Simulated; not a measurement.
A plane-wave DFT run (scalar-relativistic PAW potentials unless the input names others): input and command.

```yaml
crystal:
  lattice:
    - [5.4191153113, 0.0, 0.0]
    - [0.0, 5.4191153113, 0.0]
    - [0.0, 0.0, 5.4191153113]
  atoms:
    - { symbol: Zr, position: [0.0, 0.0, 0.0] }
    - { symbol: Hg, position: [0.5, 0.5, 0.5] }
    - { symbol: Sb, position: [0.0, 0.5, 0.5] }
    - { symbol: Sb, position: [0.5, 0.0, 0.5] }
    - { symbol: Sb, position: [0.5, 0.5, 0.0] }
basis:
  ecutwfc: 420
kpoints:
  mp_grid: { grid: [8, 8, 8] }
hamiltonian:
  xc: pbe
scf:
  occupations: { method: gaussian, width: 0.1 }
  convergence: { dr2_threshold: 1.0e-20 }
  max_iter: 80
output:
  forces: true
  eigenvalues: true
  stress: true
```

```bash
dft run input.yaml --threads 1 --pin off --max-ram 2560MiB --backend cpu --events-out ev --progress --plain --runs-dir out
```

Abridged log:
```
Pseudopotentials: kind: paw
Pseudopotential: Zr, paw, valence charge 12, recommended cutoff 420 eV (normal)
Pseudopotential: Hg, paw, valence charge 20, recommended cutoff 420 eV (normal)
Pseudopotential: Sb, paw, valence charge 15, recommended cutoff 420 eV (normal)
Functional definition: PBE
Crystal: 5 atoms, lattice volume = 159.142 Å³
Basis set: ecut = 420 eV, 3119 PW (Γ), exchange–correlation on 80×80×80 points (8 copies of the dense FFT grid, shifted against one another)
Bands: 47, of which v1, the nominal top of the filled ones, is band 39 counted from 1 (38 counted from 0)
Symmetry: 48 space group operations
Space group: Pm-3m (ITA 221), of the structure as read, at distance tolerance 5.4e-5 Å
k-points: 35 of 512
Initial density: superposition of atomic densities (neutral atoms: chi_scale 0, normalization atom), corrected by the library's trained network
Initial wavefunctions: pseudopotential atomic-orbital guess
Functional: x = pbe(κ = 0.804, μ = 0.21951497), c = pbe(β = 0.06672455)
SCF iter   1: F=—  HF=-37446.100425 eV  |F-HF|=—  |Δ(HF+E_count)|=         —  Δρ=4.93e-3  dr2=1.73e-1  ethr=1.77e-3  ⟨swp⟩=6.7  Hψ=6390  notcnv=0
SCF iter   2: F=—  HF=-37446.090575 eV  |F-HF|=—  |Δ(HF+E_count)|=   9.85e-3  Δρ=2.98e-3  dr2=6.37e-2  ethr=2.25e-4  ⟨swp⟩=1.1  Hψ=1927  notcnv=0
SCF iter   3: F=—  HF=-37446.084994 eV  |F-HF|=—  |Δ(HF+E_count)|=   5.58e-3  Δρ=7.42e-4  dr2=2.41e-3  ethr=8.27e-5  ⟨swp⟩=1.5  Hψ=1651  notcnv=0
SCF iter   4: F=—  HF=-37446.085008 eV  |F-HF|=—  |Δ(HF+E_count)|=   1.40e-5  Δρ=2.02e-4  dr2=1.45e-4  ethr=3.13e-6  ⟨swp⟩=1.9  Hψ=1858  notcnv=0
SCF iter   5: F=—  HF=-37446.085002 eV  |F-HF|=—  |Δ(HF+E_count)|=   6.39e-6  Δρ=9.69e-5  dr2=5.66e-5  ethr=1.88e-7  ⟨swp⟩=2.1  Hψ=2020  notcnv=0
SCF iter   6: F=—  HF=-37446.085006 eV  |F-HF|=—  |Δ(HF+E_count)|=   4.41e-6  Δρ=2.21e-5  dr2=2.15e-6  ethr=7.35e-8  ⟨swp⟩=2.0  Hψ=1968  notcnv=0
SCF iter   7: F=—  HF=-37446.085009 eV  |F-HF|=—  |Δ(HF+E_count)|=   2.52e-6  Δρ=6.01e-6  dr2=1.12e-7  ethr=2.79e-9  ⟨swp⟩=1.9  Hψ=1932  notcnv=0
SCF iter   8: F=—  HF=-37446.085009 eV  |F-HF|=—  |Δ(HF+E_count)|=   2.48e-8  Δρ=2.75e-6  dr2=1.59e-8  ethr=1.46e-10  ⟨swp⟩=2.2  Hψ=2370  notcnv=0
   ...
SCF iter  11: F=—  HF=-37446.085009 eV  |F-HF|=—  |Δ(HF+E_count)|=  2.91e-11  Δρ=2.79e-8  dr2=1.30e-12  ethr=5.51e-14 (applied; sched 1.00e-12)  ⟨swp⟩=2.3  Hψ=2179  notcnv=0  defer=35
SCF iter  12: F=—  HF=-37446.085009 eV  |F-HF|=—  |Δ(HF+E_count)|=    0.00e0  Δρ=7.06e-9  dr2=6.03e-14  ethr=1.69e-15 (applied; sched 1.00e-12)  ⟨swp⟩=2.0  Hψ=2451  notcnv=0  defer=35
SCF iter  13: F=—  HF=-37446.085009 eV  |F-HF|=—  |Δ(HF+E_count)|=  2.18e-11  Δρ=1.25e-9  dr2=2.30e-15  ethr=7.83e-17 (applied; sched 1.00e-12)  ⟨swp⟩=2.0  Hψ=2705  notcnv=0  defer=35
SCF iter  14: F=—  HF=-37446.085009 eV  |F-HF|=—  |Δ(HF+E_count)|=  1.46e-11  Δρ=3.97e-10  dr2=2.37e-16  ethr=2.99e-18 (applied; sched 1.00e-12)  ⟨swp⟩=2.0  Hψ=2792  notcnv=0  defer=35
SCF iter  15: F=—  HF=-37446.085009 eV  |F-HF|=—  |Δ(HF+E_count)|=  7.28e-12  Δρ=7.53e-11  dr2=1.91e-17  ethr=9.19e-19 (applied; sched 1.00e-12)  ⟨swp⟩=2.1  Hψ=2792  notcnv=0  defer=35
SCF iter  16: F=—  HF=-37446.085009 eV  |F-HF|=—  |Δ(HF+E_count)|=    0.00e0  Δρ=1.51e-11  dr2=4.46e-19  ethr=9.19e-19 (applied; sched 1.00e-12)  ⟨swp⟩=1.0  Hψ=1610  notcnv=0  defer=35
SCF iter  17: F=—  HF=-37446.085009 eV  |F-HF|=—  |Δ(HF+E_count)|=  7.28e-12  Δρ=3.43e-12  dr2=2.07e-20  ethr=9.19e-19 (applied; sched 1.00e-12)  ⟨swp⟩=1.0  Hψ=1610  notcnv=0  defer=35
SCF iter  18: F=-37446.085009 eV  HF=-37446.085009 eV  |F-HF|=1.46e-11  |Δ(HF+E_count)|=    0.00e0  Δρ=1.03e-12  dr2=3.87e-21  ethr=1.00e-12  ⟨swp⟩=5.8  Hψ=2515  notcnv=0
SCF 1 converged in 18 iterations: F = -37446.085009 eV  dr2 = 3.87e-21
SCF converged after 18 iterations
Free energy (F): -37446.085009 eV
Harris-Foulkes:  -37446.085009 eV  (|F-HF|=1.46e-11)
Internal energy: -37446.060840 eV  (E = F + TS)
E sigma→0 (E₀):  -37446.072924 eV
Entropy (-TS):   -0.024169 eV (-4.834 meV/atom)
Fermi energy:    9.579330 eV
--- Forces (eV/Å), atoms counted from 1 ---
  atom   1  Zr     0.00000000     0.00000000     0.00000000
  atom   2  Hg     0.00000000     0.00000000     0.00000000
  atom   3  Sb     0.00000000     0.00000000     0.00000000
  atom   4  Sb     0.00000000     0.00000000     0.00000000
  atom   5  Sb     0.00000000     0.00000000     0.00000000
--- Stress (GPa, compression-positive) ---
       -0.000805       0.000000       0.000000
        0.000000      -0.000805       0.000000
        0.000000       0.000000      -0.000805
  P = ⅓ Tr σ = -0.0008 GPa (-0.008 kbar)
```

One setting here is needlessly strict: a threshold far tighter than needed (scf.convergence.dr2_threshold: not typed → 1e-20). It leaves the result as it was and can only cost iterations: the run converged in 18 SCF iterations with an energy at zero smearing within 0.01 meV/atom of the reference's, pressure 0.00 GPa, largest force 0.000 eV/Å, no gap on the mesh. A reference run on usual settings, whose relaxation ended at this geometry, converged, and the end of its own relaxation has pressure 0.00 GPa, largest force 0.000 eV/Å, no gap on the mesh.

Time: 29 s on 1 thread of Arm Neoverse V1, with other jobs on the host, peak memory 0.52 GiB.